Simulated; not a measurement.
## From formation energies to a reaction energy: TiHg3Sb2

The calculation used an electronic-structure code, DFT PBE, scalar-relativistic, plane waves, PAW. Settings: cutoff 420 eV, Γ-centred meshes spaced at most about 0.3 Å⁻¹, and about 0.25 Å⁻¹ or finer for metals (2π included), Gaussian smearing. No spin polarisation.

The zero of energy is the elements' standard structures at the same level; no fitted shifts are applied. The references include crystalline Hg.

Temperature and zero-point effects are left out. Spin–orbit coupling, which can matter for Hg and Sb, is left out.

A trial structure of TiHg3Sb2 (reached from: Sn3Te2Se type (P-3m1); relaxed: space group P-3m1 (No. 164), a = 4.513 Å, c = 9.163 Å) has a formation energy of 0.131 eV/atom. At its composition the lowest mixture among the elements and 10 reference phases computed alike (others may be missing) consists of these:

```tsv
phase	source	ΔE_f (eV/atom)
Hg (solid)	element	-0.019
TiSb2 (I4/mcm)	COD	-0.393
```

The lowest database cell of Hg (-0.019) lies slightly below the reference, hence the non-zero entry.

Question: Write the balanced decomposition and find its energy per atom, per formula unit and per mole of formula units.

Answer: Balancing Ti, Hg and Sb gives TiHg3Sb2 → 3 Hg + TiSb2. The left side holds 6 atoms, and the products take 3/6 (Hg) and 3/6 (TiSb2) of them. The mixture therefore lies at 3/6 × (-0.019) + 3/6 × (-0.393) = -0.206 eV/atom. The reaction energy is -0.206 − (0.131) = -0.337 eV/atom. Times 6 atoms that is -2.022 eV per TiHg3Sb2, and times 96.485 it is -195 kJ per mole of TiHg3Sb2. Decomposition is downhill, so the trial structure is unstable against this mixture.
